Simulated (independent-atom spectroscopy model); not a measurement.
# Electron backscattering and penetration of K₂MnO₄

Material: K₂MnO₄, density 2.869 g/cm³ (from a DFT-relaxed cell). Simulated by single-scattering Monte Carlo in a thick homogeneous target (6000 tracks per energy, so values carry statistical noise): Dirac partial-wave elastic cross sections of free atoms and continuous slowing down by the Joy-Luo formula, without straggling or secondary electrons. Tracks are followed down to 3 % of the beam energy or 100 eV, whichever is larger.

Beam tilt 0° from the normal.

```
beam (keV)  backscatter coefficient  mean exit energy / beam energy  depth holding 99 % of tracks (nm)  median deposition depth (nm)  radius holding 90 % of exits (nm)
         7                     0.19                            0.64                                520                           180                                300
        10                     0.19                            0.64                                930                           330                                540
        20                     0.19                            0.62                               3100                          1100                               1900
```

Run: 1.2 s of CPU time on 1 thread of Intel(R) Xeon(R) Processor @ 2.60GHz (shared host), peak memory 0.87 GiB.
